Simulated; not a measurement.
In the unnamed program at the PBEsol level (PAW), Ba in the nearly bcc (W type) structure (I4/mmm) relaxes to a = 4.877 Å, c = 4.893 Å.

Electronic character: metallic (no gap). Gap from PBEsol with spin–orbit coupling: none (metallic).

The bulk modulus is 9.3 GPa. The elastic constants imply a Debye temperature near 107 K. In the two-atom cell that was run (Cmcm), the highest mode at Γ lies at 79 cm⁻¹. It is a zone-boundary mode of the bcc lattice folded to Γ: the one-atom primitive cell of bcc has only acoustic modes there.

The cell lies within 0.08 Å of space group Im-3m (bcc (W type)), so the lower symmetry may be a remainder of the relaxation. Symmetry was held in the PBEsol relaxation; of distortions, only those at the zone centre were tested. As this level gives no gap, shear constants depend on the k-mesh and smearing (Fermi–Dirac, 0.1 eV here). As this level gives no gap, phonon frequencies hold no LO–TO term and depend on the k-mesh and smearing (Fermi–Dirac, 0.1 eV here). Point labels and valley counts follow the cell and symmetry of the run, lower than the named group. Axis ratios of metals converge slowly with the k-mesh, so a and c are less sure than the volume. Spin–orbit coupling is left out wherever it is not named.

Potentials: the later of the program's two PAW sets.
